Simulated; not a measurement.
Si:
Space group Cmcm (No. 63); a = 3.8239 Å, b = 10.6964 Å, c = 12.6523 Å, α = β = γ = 90.00°

```json
[
 {"atom": "Si", "site": "8f", "symmetry": "m..", "x": "0.0000", "y": "0.2430", "z": "0.5549"},
 {"atom": "Si", "site": "8f", "symmetry": "m..", "x": "0.0000", "y": "0.5713", "z": "0.1572"},
 {"atom": "Si", "site": "8f", "symmetry": "m..", "x": "0.0000", "y": "0.0288", "z": "0.5906"}
]
```
(The calculation used a cell of 12 atoms; values per cell refer to that cell.)

Relaxed with PBEsol.

Q: Give the optical modes at the zone centre with their infrared activity from DFPT, PBEsol (plane waves, PAW).

A: Transverse frequencies, without the LO–TO term; a row sums one degenerate level.

```tsv
ω (cm⁻¹)	degeneracy	IR ((D/Å)²/amu)	activity	symmetry
55	1	0.01	IR-inactive	B1u
63	1	0.00	IR-inactive	Au
82	1	0.00	IR-inactive	Au
84	1	0.03	IR	B3u
110	1	0.00	IR-inactive	B2g
117	1	0.00	IR-inactive	B1g
152	1	0.00	IR-inactive	Ag
156	1	0.03	IR	B2u
160	1	0.00	IR-inactive	B3g
164	1	0.00	IR-inactive	B2u
183	1	0.14	IR	B1u
244	1	0.00	IR-inactive	B3g
290	1	3.80	IR	B1u
365	1	0.00	IR-inactive	Ag
387	1	0.00	IR-inactive	B3g
397	1	0.00	IR-inactive	Ag
408	1	0.66	IR	B2u
416	1	0.01	IR	B1u
422	1	0.00	IR-inactive	B3g
427	1	0.11	IR	B2u
440	1	0.00	IR-inactive	Ag
443	1	0.00	IR-inactive	B2g
444	1	0.00	IR-inactive	B1g
454	1	0.00	IR-inactive	B3g
469	1	0.08	IR	B3u
471	1	0.00	IR-inactive	Ag
475	1	0.00	IR-inactive	Au
480	1	0.00	IR-inactive	B1g
492	1	0.00	IR-inactive	B2g
496	1	0.15	IR	B1u
505	1	0.00	IR-inactive	B3g
524	1	0.00	IR-inactive	Ag
528	1	0.05	IR	B2u
```

Q: How high does the top mode go among those that the LO–TO term moves?

A: 295 cm⁻¹ for q along z.

The workflow started from a Materials Project entry (that database holds measured and hypothetical structures alike); the Crystallography Open Database copy checked does not list it. It is not the phase usual at ambient conditions (space group No. 227). The PBEsol relaxation kept the symmetry of its start; phonons on a q-mesh show no instability.

Potentials: the later of the program's two PAW sets.
